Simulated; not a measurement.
An input:

Input:
```yaml
crystal:
  lattice:
    - [3.6393068228, 0.0, 0.0]
    - [-1.8196534114, 3.1517321607, 0.0]
    - [0.0, 0.0, 5.9115182996]
  atoms:
    - { symbol: Gd, position: [0.3333333333, 0.6666666667, 0.75], spin: 7.91 }
    - { symbol: Gd, position: [0.6666666667, 0.3333333333, 0.25], spin: 7.91 }
kpoints:
  mp_grid: { grid: [13, 13, 7] }
hamiltonian:
  xc: r2scan
  pseudopotentials: { paw: { folder: ./paw }, kind: paw }
magnetization: { spin_polarized: true }
scf:
  occupations: { method: gaussian, width: 0.1 }
relax:
  f_tol: 0.01
  max_steps: 60
  cell: { stress_tol: 0.008 }
output: { eigenvalues: true, populations: true }
```

Question: How many symmetry operations and irreducible k-points will the run report?

Answer: 24 operations, 84 of 1183 k-points.

Question: With a cutoff of 500 eV, how many plane waves at Γ?

Answer: 1761.

It took roughly 4 core-minutes on shared server cores.

Space group P6_3/mmc (hcp (Mg type)). Symmetry was held in the r²SCAN relaxation. The runs shown start from the moments given; the last run of the workflow is ferromagnetic, chosen from 4 collinear starts compared on coarse meshes (ties went to the first, and starts can fall back to one state), not a proven ground state. Textbook magnetic order: ferromagnetic. Caveat: open 4f shells can settle in a state that is not the lowest. No Hubbard U is applied. Scalar-relativistic: spin–orbit coupling is off unless named, which matters more the heavier the elements.

Potentials: the earlier of the program's two PAW sets. The files were generated under PBE; for other functionals the program regenerates the frozen cores, and for LDA and PBEsol the local potential too.

The program is a plane-wave DFT code.
